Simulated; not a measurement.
Ti4AlN3: computed property card

Ti$_{4}$AlN$_{3}$:
```xyz
16
Lattice="2.9623 0.0000 0.0000 -1.4811 2.5654 0.0000 0.0000 0.0000 23.2668" Properties=species:S:1:pos:R:3 pbc="T T T"
Ti     0.0000     1.7103    10.3833
Ti     1.4811     0.8551    12.8836
Ti     1.4811     0.8551    22.0167
Ti     0.0000     1.7103     1.2502
Ti     0.0000     0.0000    15.2158
Ti     0.0000     0.0000     8.0510
Ti     0.0000     0.0000     3.5824
Ti     0.0000     0.0000    19.6844
Al     1.4811     0.8551    17.4501
Al     0.0000     1.7103     5.8167
N      1.4811     0.8551     2.4536
N      0.0000     1.7103    20.8133
N      0.0000     1.7103    14.0870
N      1.4811     0.8551     9.1799
N      0.0000     0.0000    11.6334
N      0.0000     0.0000     0.0000
```

Space group P6_3/mmc (No. 194); conventional cell a = b = 2.962 Å, c = 23.267 Å, α = β = 90.00°, γ = 120.00°.

Method: plane-wave PAW PBEsol. Structure relaxed to zero pressure with the same functional. Other levels are named where they apply.

Cell and energy:

| Item | Result |
|---|---|
| Volume per atom | 11.05 Å³ |
| Density | 4.89 g/cm³ |
| Formation energy from the elements (no fitted shifts) | -1.62 eV/atom |

Electronic structure:

| Quantity | Value |
|---|---|
| Electronic character | metallic (no gap) |
| Density of states at the Fermi level | 0.15 states/eV per atom (mean over ±0.08 eV) |

Mechanics:

| Property | Result |
|---|---|
| Elastic constants (relaxed ions, GPa) | C11 = 428, C12 = 108, C13 = 112, C33 = 382, C44 = 168 |
| Mechanical stability | stable (all eigenvalues of C positive) |
| Hill bulk and shear moduli | 211 and 159 GPa |
| Young's modulus | 382 GPa |
| Poisson's ratio | 0.20 |
| Debye temperature from the elastic constants | 842 K |

The first step of the workflow began from a Materials Project structure, measured or hypothetical; the Crystallography Open Database files this formula in space group No. 194, but the cells were not matched. Its standing as an ambient phase is unchecked. Symmetry was held in the PBEsol relaxation; whether a distortion lowers the energy is not shown. No spin polarisation was allowed. As this level gives no gap, shear constants depend on the k-mesh and smearing (Fermi–Dirac, 0.1 eV here). The references are the lowest solids computed at this level, not always the standard phases (solids in place of the gases).

Potentials: the later of the program's two PAW sets.
